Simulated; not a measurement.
Ge₂H:
```yaml
crystal:
  lattice:
    - [4.06832, 0.00000, 0.00000]
    - [0.00000, 7.87646, 0.00000]
    - [0.00000, 0.00000, 41.00000]
  atoms:
    - { symbol: H, position: [0.00000, 0.60748, 0.42133] }
    - { symbol: Ge, position: [0.00000, 0.70440, 0.45439] }
    - { symbol: H, position: [0.00000, 0.07411, 0.41140] }
    - { symbol: Ge, position: [0.00000, 0.01970, 0.44782] }
    - { symbol: Ge, position: [0.50000, 0.64076, 0.48689] }
    - { symbol: Ge, position: [0.50000, 0.10599, 0.47750] }
    - { symbol: Ge, position: [0.50000, 0.89401, 0.52250] }
    - { symbol: Ge, position: [0.50000, 0.35924, 0.51311] }
    - { symbol: H, position: [0.00000, 0.92589, 0.58860] }
    - { symbol: Ge, position: [0.00000, 0.98030, 0.55218] }
    - { symbol: H, position: [0.00000, 0.39252, 0.57867] }
    - { symbol: Ge, position: [0.00000, 0.29560, 0.54561] }
```
The layer is periodic in x and y and isolated along z.

In-plane strain on the PBE-relaxed layer, atoms relaxed; plane-wave PAW PBE. Band edges on the k-mesh, from the upper vacuum level. Strained cells keep their symmetry and size, so buckling under compression is not allowed; words on stability below refer to the unstrained layer.

```csv
strain x / y (%),ΔE (meV/atom),tension xx (N/m),tension yy (N/m),thickness (Å),VBM (eV),CBM (eV)
-4 / -4,18.5,-3.59,-2.41,7.32,-4.33,-3.32
-2 / -2,4.5,-1.65,-1.14,7.30,-4.54,-3.46
-1 / 0,0.6,-0.76,-0.02,7.28,-4.65,-3.65
0 / -1,0.4,-0.01,-0.53,7.26,-4.73,-3.53
0 / 0,0.0,0.01,0.00,7.26,-4.73,-3.64
0 / 1,0.4,0.03,0.51,7.27,-4.74,-3.75
1 / 0,0.6,0.72,0.01,7.25,-4.81,-3.63
2 / 2,4.2,1.39,1.00,7.23,-4.91,-3.84
4 / 4,15.9,2.55,1.86,7.19,-5.06,-4.06
```

Space group P2/m (H-ended (001) 2×1 sheet of 4 planes). The layer was typed in or built on a layer type; whether it exists free-standing was not checked. The cell was relaxed with PBE under the symmetry of its start; whether a distortion lowers the energy is not shown. Spin–orbit coupling is left out wherever it is not named.

Potentials: the later of the program's two PAW sets.

Edges and masses are those of Kohn–Sham bands, whose gap is no quasiparticle gap.
